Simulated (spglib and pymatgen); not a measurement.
Simulated powder pattern, Fe Kα, λ = 1.93735 Å (kinematic, ideal powder, no thermal factors, no anomalous dispersion; the 14 strongest lines at most, above 1 %, up to 2θ = 90°):

```tsv
2θ (°)	I/Imax (%)
45.56	100
53.11	49
78.43	32
```

Q: To which candidate does the pattern belong?
A) Li, Im-3m (No. 229), a = b = c = 3.4393 Å, α = β = γ = 90.00°
B) Li, P6₃/mmc (No. 194), a = b = 3.0148 Å, c = 5.1083 Å, α = β = 90.00°, γ = 120.00°
C) Li, R-3m, hexagonal axes (No. 166), a = b = 3.0787 Å, c = 22.3694 Å, α = β = 90.00°, γ = 120.00°
D) Li, Fm-3m (No. 225), a = b = c = 4.3337 Å, α = β = γ = 90.00°

A: D, Li, Fm-3m (No. 225), a = b = c = 4.3337 Å, α = β = γ = 90.00°

Other candidates: Li, DFT-relaxed, Materials Project mp-135; Li, DFT-relaxed, Materials Project mp-10173; Li, DFT-relaxed, Materials Project mp-1018134.

Structure: Materials Project mp-51, relaxed with DFT. Worked out with spglib and pymatgen to 0.01 Å.
